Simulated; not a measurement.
CaGaGeH:
```cif
data_HCaGaGe
_chemical_formula_sum 'Ca1 Ga1 Ge1 H1'
_space_group_name_H-M_alt 'P3m1'
_space_group_IT_number 156
_space_group_name_Hall 'P 3 -2"'
_cell_length_a 4.10200
_cell_length_b 4.10200
_cell_length_c 4.65287
_cell_angle_alpha 90.000
_cell_angle_beta 90.000
_cell_angle_gamma 120.000
loop_
_atom_site_label
_atom_site_type_symbol
_atom_site_symmetry_multiplicity
_atom_site_Wyckoff_symbol
_atom_site_fract_x
_atom_site_fract_y
_atom_site_fract_z
_atom_site_occupancy
Ca1 Ca 1 b 0.33333 0.66667 0.99694 1
Ga1 Ga 1 a 0.00000 0.00000 0.56262 1
Ge1 Ge 1 c 0.66667 0.33333 0.42354 1
H1 H 1 a 0.00000 0.00000 0.93569 1
```

Relaxed at zero pressure with plane-wave PAW PBEsol.

Problem. The volume is lowered by 3 % and shape and atoms relax at that volume. What pressure results, and how do the axes share the change?

Solution. 1.7 GPa; a -0.6 %, b -0.6 %, c -1.8 %; the energy rises by 3 meV/atom.

Problem. The gap sampled on the k-mesh is 0.29 eV before. And after?

Solution. 0.24 eV.

Problem. Give the new structure.

Solution. 
Space group P3m1 (No. 156); a = b = 4.0775 Å, c = 4.5676 Å, α = β = 90.00°, γ = 120.00°

```csv
atom,site,symmetry,x,y,z
Ca,1b,3m.,0.3333,0.6667,0.9951
Ga,1a,3m.,0.0000,0.0000,0.5617
Ge,1c,3m.,0.6667,0.3333,0.4218
H,1a,3m.,0.0000,0.0000,0.9402
```

The phase is kept; no other phase was compared at this pressure.

The first step of the workflow began from a Materials Project structure, measured or hypothetical; the Crystallography Open Database files this formula in space group No. 156, but the cells were not matched. Whether it is the stable phase at ambient conditions was not checked. Symmetry was held in the PBEsol relaxation; whether a distortion lowers the energy is not shown. Scalar-relativistic: spin–orbit coupling is off unless named, which matters more the heavier the elements.

Potentials: the later of the program's two PAW sets.
